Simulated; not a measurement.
A starting guess for Ag:

```xyz
1
Lattice="0.0000 2.0450 2.0450 2.0450 0.0000 2.0450 2.0450 2.0450 0.0000" Properties=species:S:1:pos:R:3 pbc="T T T"
Ag     0.0000     0.0000     0.0000
```

What pressure does LDA (plane waves, PAW) find here?

-7.7 GPa.

Cell and atoms are relaxed under the start's symmetry. What changes?

The volume shrinks by 6.4 % and the energy changes by -28 meV/atom; space group Fm-3m. Structure at the end of this relaxation, on a 14×14×14 k-mesh:
```xyz
1
Lattice="0.0000 2.0001 2.0001 2.0001 0.0000 2.0001 2.0001 2.0001 0.0000" Properties=species:S:1:pos:R:3 pbc="T T T"
Ag     0.0000     0.0000     0.0000
```

Symmetry was held in the LDA relaxation. No spin polarisation was allowed.

Potentials: the later of the program's two PAW sets.
